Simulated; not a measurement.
Relaxed Nb (bcc, W type):

```
CELL_PARAMETERS angstrom
     -3.24824     3.24824     3.24824
      0.00000     0.00000     3.24824
      0.00000     3.24824     0.00000
ATOMIC_POSITIONS crystal
  Nb 0.00000 0.00000 0.00000
  Nb 0.50000 0.00000 0.00000
```

The atoms are displaced by Q × the pattern below (from a DFPT mode at H = (0.5, 0.5, 0.5), largest move 1; Q in Å), at fixed cell. It is one choice among 3 degenerate patterns. (q is in reciprocal vectors of the primitive cell; the cell shown is doubled to hold the pattern.)

| atom | x | y | z |
|---|---|---|---|
| Nb1 | 0.000 | 0.000 | -1.000 |
| Nb2 | 0.000 | 0.000 | 1.000 |

Computed with LDA (plane waves to 420 eV, PAW, scalar-relativistic). k mesh 19×19×19 (Γ-centred), Fermi-Dirac smearing 0.05 eV. E stands for the smeared free energy. With partly filled bands, energies and forces of such displacements shift with the k mesh and the smearing. On this mesh the relaxed cell isn't quite at rest: it carries a pressure of -0.2 GPa (compression positive) at the zero of the scan. Nb is run without spin polarisation. Nb was relaxed with its symmetry unable to fall. The relaxation of Nb began in P-1 and ended in this group. ΔE is measured from the undisplaced structure. The last digit holds for this mesh only.

```tsv
Q (Å)	ΔE (meV/cell)
-0.2800	1079.5
-0.2333	813.8
-0.1867	withheld
-0.1400	324.6
-0.0933	149.0
-0.0467	37.5
0.0000	0.0
0.0467	37.5
0.0933	149.0
0.1400	324.6
0.1867	withheld
0.2333	813.8
0.2800	1079.5
```

### Question
Fit an even polynomial form (powers 2, 4, 6) to the given rows and predict ΔE at Q = 0.1867.

### Answer
Least squares on the 11 given rows: ΔE = (17440)·Q² + (-43300)·Q⁴ + (-45080)·Q⁶, in meV/cell with Q in Å; root-mean-square residual 0.28 meV/cell. At 0.1867 the fit gives 553.4 meV/cell; the calculation gives 551.5 meV/cell, so the interpolation is off by 1.9 (+0.3 %). The quadratic term alone would give 607.9 meV/cell.

(For displaced atoms, the force is minus the slope of the energy, and its curvature is a force constant, which sets phonon frequencies.)
